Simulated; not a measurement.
Formation energies at 0 K from plane-wave PAW PBEsol, against the elements in the same set-up, with no fitted corrections:

| phase | ΔH_f (eV/atom) |
|---|---|
| HfGe2, Cmcm (Hf on 4c, Ge on 4c, Ge on 4c) | -0.564 |
| Hf3Ge, P4_2/n (Hf on 8g, Hf on 8g, Hf on 8g, Ge on 8g) | -0.515 |
| HfGe, P-6m2 (Hf on 1a, Ge on 1f) | -0.446 |

### Question
Is HfGe, P-6m2 (Hf on 1a, Ge on 1f) stable against these phases and the elements?

### Answer
The lowest competing mixture is 0.60 HfGe2 + 0.40 Hf3Ge (fractions of atoms) at -0.545 eV/atom, so it lies 98 meV/atom above it and would decompose. The full set behind this holds at least three quarters of the ordered compounds of these elements in the selection from the Crystallography Open Database that was checked; others could change the result.

Constructed cells (a structure type filled with these elements, in neither database checked): HfGe, P-6m2 (Hf on 1a, Ge on 1f). Standing as an ambient phase not checked: HfGe2, Cmcm (Hf on 4c, Ge on 4c, Ge on 4c); Hf3Ge, P4_2/n (Hf on 8g, Hf on 8g, Hf on 8g, Ge on 8g). All cells were relaxed under the symmetry of their starts (and spin orders); stability against distortions was not tested throughout. Rows with no word on spin ran without spin polarisation. Spin–orbit coupling is left out wherever it is not named.

Potentials: the later of the program's two PAW sets.

Formation energies count from the lowest solids of the elements computed at the same level, not from gases.
